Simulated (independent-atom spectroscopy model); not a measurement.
Be₅Au: neutron scattering length density

Material: Be₅Au, density 7.099 g/cm³ (from a cell in the Crystallography Open Database). Computed from tabulated neutron scattering lengths and cross sections; absorption goes as the wavelength, and magnetic scattering is left out.

Wavelength 4.75 Å.

- Scattering length density: 8.27 × 10⁻⁶ Å⁻²
- Critical q: 0.0204 Å⁻¹
- Absorption coefficient: 4.60 cm⁻¹
- Incoherent coefficient: 0.00775 cm⁻¹
- N × coherent cross section (no crystal structure): 0.802 cm⁻¹
- 1/e length, absorption and incoherent: 2.17 mm
- X-ray scattering length density at Cu Kα (rₑNΣf₁, Henke): 47.2 × 10⁻⁶ Å⁻²
